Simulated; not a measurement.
An input:

Input:
```yaml
crystal:
  lattice:
    - [3.9570108356, 0.0, 0.0]
    - [0.0, 3.9570108356, 0.0]
    - [0.0, 0.0, 6.8876302459]
  atoms:
    - { symbol: Ga, position: [0.5, 0.5, 0.0] }
    - { symbol: As, position: [0.0, 0.0, 0.5] }
    - { symbol: Pd, position: [0.0, 0.5, 0.2784683244] }
    - { symbol: Pd, position: [0.0, 0.5, 0.7215316756] }
    - { symbol: Pd, position: [0.5, 0.0, 0.2784683244] }
    - { symbol: Pd, position: [0.5, 0.0, 0.7215316756] }
    - { symbol: Pd, position: [0.0, 0.0, 0.0] }
kpoints:
  mp_grid: { grid: [10, 10, 6] }
hamiltonian:
  xc: r2scan
  pseudopotentials: { kind: paw }
scf:
  occupations: { method: gaussian, width: 0.05 }
relax:
  f_tol: 0.01
  max_steps: 60
  cell: { stress_tol: 0.015 }
output: { eigenvalues: true }
```

**Question.** How many symmetry operations and irreducible k-points will the run report?

**Answer.** 16 operations, 84 of 600 k-points.

**Question.** With a cutoff of 500 eV, how many plane waves at Γ?

**Answer.** 2729.

It took around 3 core-minutes (rough) on shared server cores.

Space group P4/mmm. The first step of the workflow began from a Materials Project structure, measured or hypothetical; the Crystallography Open Database copy checked does not list it. Whether it is the stable phase at ambient conditions was not checked. The r²SCAN relaxation kept the symmetry of its start; its stability against distortions is not shown here. No spin polarisation was allowed.

Potentials: the later of the program's two PAW sets.

The program is a plane-wave DFT code.
